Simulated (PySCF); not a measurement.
A molecule has these computed properties:

* **orbital gap (CAM-B3LYP/def2-TZVPD, PySCF; gas phase, geometry PBE0-D3(BJ)/def2-TZVP)**: 5.99 eV
* **mean static polarisability (B3LYP/def2-TZVPD, PySCF; gas phase, geometry PBE0-D3(BJ)/def2-TZVP)**: 69.0 bohr³
* **dipole moment (B3LYP/def2-TZVPD, PySCF; gas phase, geometry PBE0-D3(BJ)/def2-TZVP)**: 2.68 D
* **highest occupied level (CAM-B3LYP/def2-TZVPD, PySCF; gas phase, geometry PBE0-D3(BJ)/def2-TZVP)**: -8.22 eV
* **dipole moment (CAM-B3LYP/def2-TZVPD, PySCF; gas phase, geometry PBE0-D3(BJ)/def2-TZVP)**: 2.82 D
* **mean static polarisability (CAM-B3LYP/def2-TZVPD, PySCF; gas phase, geometry PBE0-D3(BJ)/def2-TZVP)**: 67.7 bohr³
* **highest occupied level (B3LYP/def2-TZVPD, PySCF; gas phase, geometry PBE0-D3(BJ)/def2-TZVP)**: -6.82 eV
* **orbital gap (B3LYP/def2-TZVPD, PySCF; gas phase, geometry PBE0-D3(BJ)/def2-TZVP)**: 3.44 eV

Question: Which substance is it?
A) F3Sn (SMILES [F][Sn]([F])[F], multiplicity 2)
B) HBrSn (SMILES [Br][SnH])
C) Br2Pb (SMILES [Br][Pb][Br])
D) H3Sn (SMILES [SnH3], multiplicity 2)

Answer: B, HBrSn (SMILES [Br][SnH]). The others differ: H3Sn (SMILES [SnH3], multiplicity 2) has dipole moment 0.33 D (CAM-B3LYP/def2-TZVPD, PySCF; gas phase, geometry PBE0-D3(BJ)/def2-TZVPD) and mean static polarisability 48.0 bohr³ (CAM-B3LYP/def2-TZVPD, PySCF; gas phase, geometry PBE0-D3(BJ)/def2-TZVPD); F3Sn (SMILES [F][Sn]([F])[F], multiplicity 2) has mean static polarisability 39.5 bohr³ (B3LYP/def2-TZVPD, PySCF; gas phase, geometry B3LYP-D3(BJ)/def2-SVP) and dipole moment 3.29 D (B3LYP/def2-TZVPD, PySCF; gas phase, geometry B3LYP-D3(BJ)/def2-SVP); Br2Pb (SMILES [Br][Pb][Br]) has dipole moment 4.63 D (CAM-B3LYP/def2-TZVPD, PySCF; gas phase, geometry B3LYP-D3(BJ)/def2-SVP) and mean static polarisability 92.6 bohr³ (CAM-B3LYP/def2-TZVPD, PySCF; gas phase, geometry B3LYP-D3(BJ)/def2-SVP).
